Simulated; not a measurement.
SrCa3: distorted cells

Level of theory: DFT PBE, scalar-relativistic, plane waves, PAW.

Plane waves to 420 eV, a k mesh through Γ of 6×6×6 on the computed 4-atom cell and Gaussian smearing (0.10 eV); no spin polarisation.

Reference cell:

```xyz
4
Lattice="5.7168 0.0000 0.0000 0.0000 5.7168 0.0000 0.0000 0.0000 5.7168" Properties=species:S:1:pos:R:3 pbc="T T T"
Sr    0.0000    0.0000    0.0000
Ca    0.0000    2.8584    2.8584
Ca    2.8584    0.0000    2.8584
Ca    2.8584    2.8584    0.0000
```

Each variant moves atoms of this cell by the vectors given, if any (Å), and then applies a symmetric strain (tensor components, Cartesian axes). The reference cell isn't relaxed at this level. Energies are per atom at zero smearing, counted from the lowest variant. Pressure is positive in compression.

1. no strain; moves: Ca2 (0.000, 0.375, 0.000)
2. no strain; moves: Ca2 (0.082, 0.036, 0.005)
3. strain (xx yy zz yz xz xy, %) 3.60 3.60 3.60 0.00 0.00 0.00

```json
{"result": "A", "ΔE (meV/atom)": "32.6", "P (GPa)": "-0.23", "largest force (eV/Å)": "0.74"}
{"result": "B", "ΔE (meV/atom)": "34.9", "P (GPa)": "-1.70", "largest force (eV/Å)": "0.00"}
{"result": "C", "ΔE (meV/atom)": "0.0", "P (GPa)": "-0.45", "largest force (eV/Å)": "0.14"}
```

**Question.** Which variant gave which result?

**Answer.** A is 1, B is 3, C is 2. 

Cost: 3 timed runs behind this (PBE single point; inputs of 4 atoms) took 18 s to 1.8 min of wall time each, on one thread (processor not recorded). Launch command: `dft run input.yaml --threads 1 --pin off --max-ram 1331MiB --backend cpu --events-out ev --progress --plain --runs-dir out`. The program was a development build.
